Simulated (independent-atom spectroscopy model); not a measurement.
Calculated: angle-resolved photoelectron peak ratio of a uniform film on a substrate, with effective attenuation lengths from TPP-2M inelastic mean free paths (nominal band gaps) corrected for elastic scattering by the single-scattering albedo, Dirac-Hartree-Slater cross sections, magic-angle geometry in the dipole approximation. Angles are from the surface normal. Film Sn (6.62 g/cm³) on Si (2.33 g/cm³), photon energy 1486.7 eV, peaks Sn 3d5/2 (film) and Si 2s (substrate).

Attenuation lengths: 1.85 nm for the film peak in the film, 2.36 nm for the substrate peak in the film and 2.75 nm in the substrate.

Q: The model is R = R∞·[1 − exp(−d/(L_f cos θ))]/exp(−d/(L_s cos θ)), with L_f and L_s the lengths of the film and substrate peaks in the film, and R∞ = 6.875 the ratio of the two bulk signals. How thick is the film?

```
emission angle (°)  film/substrate ratio
                 0                  5.45
                10                  5.55
                20                  5.88
                30                  6.51
                40                  7.62
                45                  8.46
                50                  9.63
                55                  11.3
```

A: d = 1.2 nm. At normal emission 1 − exp(−d/L_f) = 0.477 and exp(−d/L_s) = 0.602, which gives R ≈ 5.45.
